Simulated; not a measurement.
CdIn2Te4:
```cif
data_Cd2In4Te8
_chemical_formula_sum 'Cd2 In4 Te8'
_space_group_name_H-M_alt 'I-4'
_space_group_IT_number 82
_space_group_name_Hall 'I -4'
_cell_length_a 6.40769
_cell_length_b 6.40769
_cell_length_c 12.70002
_cell_angle_alpha 90.000
_cell_angle_beta 90.000
_cell_angle_gamma 90.000
loop_
_atom_site_label
_atom_site_type_symbol
_atom_site_symmetry_multiplicity
_atom_site_Wyckoff_symbol
_atom_site_fract_x
_atom_site_fract_y
_atom_site_fract_z
_atom_site_occupancy
Cd1 Cd 2 a 0.00000 0.00000 0.00000 1
In1 In 2 b 0.00000 0.00000 0.50000 1
In2 In 2 c 0.00000 0.50000 0.25000 1
Te1 Te 8 g 0.27410 0.23004 0.13672 1
```
(The calculation used a cell of 7 atoms; values per cell refer to that cell.)

Relaxed at zero pressure with DFT-PBE with PAW potentials.

Q: The volume is raised by 9 % and shape and atoms relax at that volume. What pressure results, and how do the axes share the change?

A: -1.4 GPa; a 3.1 %, b 3.1 %, c 2.6 %; the energy rises by 16 meV/atom.

Q: The gap sampled on the k-mesh is 0.84 eV before. And after?

A: 0.79 eV.

Q: Give the new structure.

A: 
Space group I-4 (No. 82); a = b = 6.6051 Å, c = 13.0277 Å, α = β = γ = 90.00°

```json
[
 {"atom": "Cd", "site": "2a", "symmetry": "-4..", "x": "0.0000", "y": "0.0000", "z": "0.0000"},
 {"atom": "In", "site": "2b", "symmetry": "-4..", "x": "0.0000", "y": "0.0000", "z": "0.5000"},
 {"atom": "In", "site": "2c", "symmetry": "-4..", "x": "0.0000", "y": "0.5000", "z": "0.2500"},
 {"atom": "Te", "site": "8g", "symmetry": "1", "x": "0.2637", "y": "0.2418", "z": "0.1322"}
]
```

The phase is kept; no other phase was compared at this pressure.

The workflow started from an entry of the Crystallography Open Database (COD). Its standing as an ambient phase is unchecked. Symmetry was held in the PBE relaxation; whether a distortion lowers the energy is not shown. Scalar-relativistic: spin–orbit coupling is off unless named, which matters more the heavier the elements.

Potentials: the later of the program's two PAW sets.
